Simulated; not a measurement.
Given:

ReB$_{2}$:
```
ReB2
1.0
    2.91013     0.00000     0.00000
   -1.45507     2.52025     0.00000
    0.00000     0.00000     7.49619
Re B
2 4
Cartesian
  0.00000   1.68017   1.87405
  1.45507   0.84008   5.62214
  0.00000   1.68017   4.10525
  1.45507   0.84008   0.35716
  0.00000   1.68017   7.13904
  1.45507   0.84008   3.39094
```

This is the PBE-relaxed structure.

**Question.** All from DFT-PBE with PAW potentials, unless another level is named. Give the electronic character.

**Answer.** metallic (no gap).

**Question.** And the density of states at the Fermi level?

**Answer.** 0.22 states/eV per atom (mean over ±0.08 eV).

**Question.** Give the formation energy from the elements (no fitted shifts).

**Answer.** -42 kJ/mol-atom.

Space group P6_3/mmc. The workflow started from an entry of the Crystallography Open Database (COD). Whether it is the stable phase at ambient conditions was not checked. Symmetry was held in the PBE relaxation; its stability against distortions is not shown here. The run is not spin-polarised. The references are the lowest solids computed at this level, not always the standard phases. Scalar-relativistic: spin–orbit coupling is off unless named, which matters more the heavier the elements.

Potentials: the later of the program's two PAW sets.
